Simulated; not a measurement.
Relaxed Ti₂GeC (space group P6_3/mmc):

```
Ti2GeC
1.0
    3.02966     0.00000     0.00000
   -1.51483     2.62376     0.00000
    0.00000     0.00000    12.76253
Ti Ge C
4 2 2
Direct
  0.66667   0.33333   0.58945
  0.33333   0.66667   0.41055
  0.33333   0.66667   0.08945
  0.66667   0.33333   0.91055
  0.66667   0.33333   0.25000
  0.33333   0.66667   0.75000
  0.00000   0.00000   0.50000
  0.00000   0.00000   0.00000
```

The atoms are displaced by Q × the pattern below (from a DFPT mode at Γ, largest move 1; Q in Å), at fixed cell. It is one choice among 2 degenerate patterns.

| atom | x | y | z |
|---|---|---|---|
| Ti1 | 0.000 | -1.000 | 0.000 |
| Ti2 | 0.000 | -1.000 | 0.000 |
| Ti3 | 0.000 | 1.000 | 0.000 |
| Ti4 | 0.000 | 1.000 | 0.000 |
| C7 | 0.000 | -0.962 | 0.000 |
| C8 | 0.000 | 0.962 | 0.000 |

Atoms not listed stay in place.

Method: LDA (plane waves to 420 eV, PAW, scalar-relativistic). k mesh 18×18×4 (Γ-centred), Fermi-Dirac smearing 0.05 eV. E stands for the smeared free energy. With partly filled bands, energies and forces of such displacements shift with the k mesh and the smearing. This structure of Ti2GeC comes from the Materials Project and wasn't matched to a measured cell, so whether it has been observed is unchecked. Ti2GeC is run without spin polarisation. Ti2GeC was relaxed with its symmetry unable to fall. ΔE is measured from the undisplaced structure. The last digit holds for this mesh only.

```csv
Q (Å),ΔE (meV/cell)
-0.180,162.1
-0.150,withheld
-0.120,72.4
-0.090,40.8
-0.060,18.1
-0.030,4.5
0.000,0.0
0.030,4.5
0.060,18.1
0.090,40.8
0.120,72.4
0.150,withheld
0.180,162.1
```

Question: Fit an even polynomial form (powers 2, 4) to the given rows and predict ΔE at Q = -0.150.

Answer: Least squares on the 11 given rows: ΔE = (5046)·Q² + (-1319)·Q⁴, in meV/cell with Q in Å; root-mean-square residual 0.03 meV/cell. At -0.150 the fit gives 112.9 meV/cell; the calculation gives 112.9 meV/cell, the same to the digits shown. The quadratic term alone would give 113.5 meV/cell.

(A displaced cell: forces are minus the slopes of the energy, force constants its curvatures, and phonons follow from these.)
